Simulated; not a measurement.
SiC$_{3}$:
```cif
data_C3Si
_chemical_formula_sum 'C3 Si1'
_space_group_name_H-M_alt 'P 1'
_space_group_IT_number 1
_cell_length_a 2.78338
_cell_length_b 2.78338
_cell_length_c 4.09706
_cell_angle_alpha 90.000
_cell_angle_beta 90.000
_cell_angle_gamma 90.000
loop_
_space_group_symop_operation_xyz
  'x, y, z'
loop_
_atom_site_label
_atom_site_type_symbol
_atom_site_fract_x
_atom_site_fract_y
_atom_site_fract_z
_atom_site_occupancy
C1 C 0.00000 0.00000 0.00000 1
C2 C 0.00000 0.50000 0.78938 1
Si1 Si 0.50000 0.50000 0.50000 1
C3 C 0.50000 0.00000 0.21062 1
```

Relaxed with PBEsol.

**Question.** Give the optical modes at the zone centre with their infrared activity from DFPT, PBEsol (plane waves, PAW).

**Answer.** Transverse frequencies, without the LO–TO term; a row sums one degenerate level.

```csv
ω (cm⁻¹),degeneracy,IR ((D/Å)²/amu),activity,symmetry
469,2,3.71,IR,E
755,2,0.55,IR,E
820,1,6.32,IR,B2
926,2,32.92,IR,E
987,1,0.00,IR-inactive,A1
1050,1,9.19,IR,B2
```

**Question.** How high does the top mode go among those that the LO–TO term moves?

**Answer.** 1008 cm⁻¹ for q along x, 1008 cm⁻¹ for q along y, 1094 cm⁻¹ for q along z.

Space group P-4m2. The start of the workflow was typed in or built on a structure type; neither database checked (COD, Materials Project) lists it. Its standing as an ambient phase is unchecked. Symmetry was held in the PBEsol relaxation; its stability against distortions is not shown here. Its formation energy is positive at this level, so the cell may be metastable or incomplete.

Potentials: the earlier of the program's two PAW sets. The files were generated under PBE; for other functionals the program regenerates the frozen cores, and for LDA and PBEsol the local potential too.
